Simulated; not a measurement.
Consider the following.

Starting cell, LiTaO3 (LiNbO3 type, space group R3c):

```xyz
10
Lattice="2.5955 1.4985 4.6381 -2.5955 1.4985 4.6381 0.0000 -2.9970 4.6381" Properties=species:S:1:pos:R:3 pbc="T T T"
Li     0.0000     0.0000     9.8222
Li     0.0000     0.0000     2.8650
Ta     0.0000     0.0000    13.7462
Ta     0.0000     0.0000     6.7891
O     -0.6315     1.4570     8.1440
O      1.5775    -0.1817     8.1440
O     -0.9461    -1.2754     8.1440
O      1.0179     1.3169     5.8249
O      0.6315    -1.5400     5.8249
O     -1.6494     0.2231     5.8249
```

The atoms are displaced by Q × the pattern below (from a DFPT mode at Γ, largest move 1; Q in Å), at fixed cell. It is one choice among 2 degenerate patterns.

```csv
atom,x,y,z
Li1,-0.190,-0.081,0.000
Li2,0.190,-0.081,0.000
Ta3,-0.007,-0.036,0.000
Ta4,0.007,-0.036,0.000
O5,0.399,0.646,0.651
O6,-0.463,0.147,-0.303
O7,0.400,-0.350,-0.348
O8,0.463,0.147,-0.303
O9,-0.399,0.646,0.651
O10,-0.400,-0.350,-0.348
```

These are PBE (plane waves to 420 eV, PAW, scalar-relativistic) values and carry that method's errors. k mesh 8×8×8 (Γ-centred), Fermi-Dirac smearing 0.05 eV. E stands for the smeared free energy. Left out: 3 of 13 points, with atoms too close for the PAW data. LiTaO3 is run without spin polarisation. LiTaO3 was relaxed with its symmetry unable to fall. Spin-orbit coupling is left out, though Ta is heavy. The PAW data are the program's earlier set. The zero of ΔE is the undisplaced structure.

The scan covers Q from -0.280 to 0.140 Å in 10 points.

Is the energy the same for displacements of ±0.140 Å, and if not, which side lies higher?

Not even: the positive side lies higher at ±0.140 Å.

Which space group does the distorted structure have?

Cc (No. 9), lowered from R3c.

What is the energy change at Q = 0.140 Å?

707 meV/cell.

What harmonic wavenumber does the curvature at Q = 0 give?

561 cm⁻¹.

(A displaced cell: forces are minus the slopes of the energy, force constants its curvatures, and phonons follow from these.)
